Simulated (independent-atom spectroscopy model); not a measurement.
X-ray reflectivity of SiC / Pt / Bi₂Se₃ / GaN

Simulated: specular X-ray reflectivity by Parratt recursion with Névot-Croce roughness and Henke factors; no beam divergence or background; θ is the grazing angle of incidence, not 2θ. Photon energy 8047.8 eV; layers from the top.

| layer | density (g/cm³) | thickness (nm) | roughness of its top (nm) |
| --- | --- | --- | --- |
| SiC | 2.84 | 28.4 | 0.96 |
| Pt | 19.24 | 5.63 | 0.12 |
| Bi₂Se₃ | 6.47 | 4.05 | 0.6 |
| GaN | 6.15 | substrate | 0.11 |

```tsv
θ (°)	log₁₀ R
0.08	-0.01
0.11	-0.01
0.14	-0.01
0.17	-0.01
0.2	-0.02
0.23	-0.03
0.26	-0.10
0.29	-0.24
0.32	-0.10
0.35	-0.18
0.38	-0.24
0.41	-0.20
0.44	-0.23
0.47	-0.33
0.5	-0.39
0.53	-0.39
0.56	-0.46
0.59	-0.60
0.62	-0.72
0.65	-0.77
0.68	-0.87
0.71	-1.07
0.74	-1.29
0.77	-1.41
0.8	-1.54
0.83	-1.79
0.86	-2.16
0.89	-2.48
0.92	-2.62
0.95	-2.67
0.98	-2.69
1.01	-2.71
1.04	-2.71
1.07	-2.60
1.1	-2.45
1.13	-2.38
1.16	-2.39
1.19	-2.43
1.22	-2.43
1.25	-2.40
1.28	-2.42
1.31	-2.50
1.34	-2.58
1.37	-2.63
1.4	-2.69
1.43	-2.78
1.46	-2.92
1.49	-3.06
1.52	-3.17
1.55	-3.28
1.58	-3.41
1.61	-3.55
1.64	-3.64
1.67	-3.65
1.7	-3.60
1.73	-3.54
1.76	-3.51
1.79	-3.49
1.82	-3.46
1.85	-3.44
```

The reflectivity stays below one half from 0.47° on. Away from its ends the grid shows 5 minima deeper than 0.02 in log₁₀ R, and log₁₀ R is -3.4 at 1.85°. Above the critical angle this step would barely resolve the fastest fringes.
